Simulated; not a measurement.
**TiRh$_{3}$, first-principles data**

TiRh3:
```cif
data_Rh6Ti2
_chemical_formula_sum 'Rh6 Ti2'
_space_group_name_H-M_alt 'I4/mmm'
_space_group_IT_number 139
_space_group_name_Hall '-I 4 2'
_cell_length_a 3.82574
_cell_length_b 3.82574
_cell_length_c 7.54815
_cell_angle_alpha 90.000
_cell_angle_beta 90.000
_cell_angle_gamma 90.000
loop_
_atom_site_label
_atom_site_type_symbol
_atom_site_symmetry_multiplicity
_atom_site_Wyckoff_symbol
_atom_site_fract_x
_atom_site_fract_y
_atom_site_fract_z
_atom_site_occupancy
Rh1 Rh 2 b 0.00000 0.00000 0.50000 1
Rh2 Rh 4 d 0.00000 0.50000 0.25000 1
Ti1 Ti 2 a 0.00000 0.00000 0.00000 1
```
(The calculation used a cell of 4 atoms; values per cell refer to that cell.)

Space group I4/mmm (No. 139); conventional cell a = b = 3.826 Å, c = 7.548 Å, α = β = γ = 90.00°.

Method: plane-wave PAW PBEsol. Geometry: relaxed at this level of theory. Other levels are named where they apply.

Cell and energy:

```
Quantity                                                      Result
-----------------------------------------------------  -------------
Volume per atom                                             13.81 Å³
Density                                                  10.72 g/cm³
Formation energy from the elements (no fitted shifts)  -0.53 eV/atom
```

Electronic structure:

```
Property                                                                     Value
------------------------------------  --------------------------------------------
Electronic character                                             metallic (no gap)
Density of states at the Fermi level  0.99 states/eV per atom (mean over ±0.08 eV)
Gap with spin–orbit coupling                                       none (metallic)
```

Mechanics:

```
Item                                 Result
----------------------------------  -------
Bulk modulus (Birch–Murnaghan fit)  253 GPa
Pressure derivative B′                  4.8
```

Phonons:

```
Item                                            Value
-----------------------------  ----------------------
Highest zone-centre frequency                217 cm⁻¹
Zone-centre stability          no imaginary mode at Γ
```

The cell is a constructed one: a structure type filled with these elements; neither database checked (COD, Materials Project) lists it. COD files the formula under space group No. 221, so this cell is another polymorph or a model. Whether it is the stable phase at ambient conditions was not checked. The cell was relaxed with PBEsol under the symmetry of its start. The run is not spin-polarised. As this level gives no gap, phonon frequencies hold no LO–TO term and depend on the k-mesh and smearing (Fermi–Dirac, 0.1 eV here). Axis ratios of metals converge slowly with the k-mesh, so a and c are less sure than the volume. The references are the lowest solids computed at this level, not always the standard phases. Scalar-relativistic: spin–orbit coupling is off unless named, which matters more the heavier the elements.

Potentials: the earlier of the program's two PAW sets. The files were generated under PBE; for other functionals the program regenerates the frozen cores, and for LDA and PBEsol the local potential too.
